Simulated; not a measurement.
The relaxed structure here is a generated cell of FeCo: the first start was made by placing the elements on the sites of a structure type, and the end was not matched to a known phase here, so it may be hypothetical. Known forms of FeCo include space group No. 221.

One stationary structure of FeCo. Level of theory: PBEsol (plane waves to 420 eV, PAW, scalar-relativistic).

```xyz
8
Lattice="-2.7136 2.7136 2.7136 2.7136 -2.7136 2.7136 2.7136 2.7136 -2.7136" Properties=species:S:1:pos:R:3 pbc="T T T"
Co     2.5377     2.5377     2.5377
Co     0.1759     2.8895    -0.1759
Co     2.8895    -0.1759     0.1759
Co    -0.1759     0.1759     2.8895
Fe     1.1835     1.1835     1.1835
Fe    -1.1835     1.5301     1.1835
Fe     1.5301     1.1835    -1.1835
Fe     1.1835    -1.1835     1.5301
```

**Question.** Determine the symmetry and give the standard cell with its independent sites.

**Answer.** Space group I2₁3 (No. 199); a = b = c = 5.4273 Å, α = β = γ = 90.00°

| atom | site | symmetry | x | y | z |
|---|---|---|---|---|---|
| Co | 8a | .3. | 0.4676 | 0.4676 | 0.4676 |
| Fe | 8a | .3. | 0.2181 | 0.2181 | 0.2181 |

This is the AFLOW prototype AB_cI16_199_a_a (B_a).

**Question.** Give the shortest distances between elements (the closest pairs, up to four, under 3.6 Å).

**Answer.** Co–Fe 2.35 Å; Co–Co 2.39 Å; Fe–Fe 2.39 Å.

```json
{
  "volume_per_atom": "9.99 Å³",
  "density": "9.54 g/cm³",
  "band_gap": "zero (metallic)",
  "Density of states at the Fermi level": "about 1.6 states/eV/atom (0.05 eV Fermi–Dirac broadening, 12×12×12 k-mesh)",
  "magnetic_moment": "net 0.08 μB/atom (low-moment state)"
}
```

Spin state reached: nearly non-magnetic (net 0.08 μB/atom). The parallel starting moments collapsed in a relaxation that began from a compressed cell. A high-moment state with a larger cell may lie lower; it was not checked, and the volume, distances and density of states above hold for the low-moment state only.

The run could not lose the symmetry of its start, so the end can be a saddle point.
